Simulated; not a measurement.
**Fitting the r2SCAN energy curve of GdPd3**

```
CELL_PARAMETERS angstrom
4.08000 0.00000 0.00000
0.00000 4.08000 0.00000
0.00000 0.00000 4.08000
ATOMIC_POSITIONS crystal
Gd 0.00000 0.00000 0.00000
Pd 0.50000 0.50000 0.00000
Pd 0.50000 0.00000 0.50000
Pd 0.00000 0.50000 0.50000
```

The cell was scaled at fixed shape and fractions and run with an electronic-structure code, built-in PAW, cutoff 500 eV; r2SCAN, k mesh 7 × 7 × 7 on the cell of 4 atoms, fermi-dirac occupations of 0.05 eV, collinear spin, ferromagnetic start, no spin-orbit coupling. The potentials were made for PBE. Energies are those that the program minimises, any entropy of the smearing included. For a metal such a mesh isn't converged to the digits shown. The magnetic state is the one that the start led to, which needn't be the lowest. Plain semilocal runs treat an open f shell poorly.

```tsv
V (Å³/atom)	energy over the lowest row (meV/atom)
15.9606	59.29
16.3002	33.12
16.6397	15.09
16.9793	?
17.3189	0.00
17.6585	1.42
17.9981	7.97
```

Question: Fit the third-order Birch-Murnaghan form, give V0, B0 and B′, and predict the energy left open.

Answer: With y = (V0/V)^(2/3), E = E0 + (9 V0 B0/16) [(y - 1)³ B′ + (y - 1)² (6 - 4y)]. Least squares through the rows shown give V0 = 17.3990 Å³/atom, E0 = -0.16 meV, B0 = 135.0 GPa (1 eV/Å³ = 160.218 GPa) and B′ = 4.94, with a largest miss of 0.01 meV. At V = 16.9793 the form with these constants gives 4.32 meV; the run gave 4.33 meV an atom.

Timing: the r2SCAN equation of state behind this (4 atoms in its input) took 1.7 min of wall time on 2 threads of Arm Neoverse V2. The host was shared with other jobs. The program was a development build.
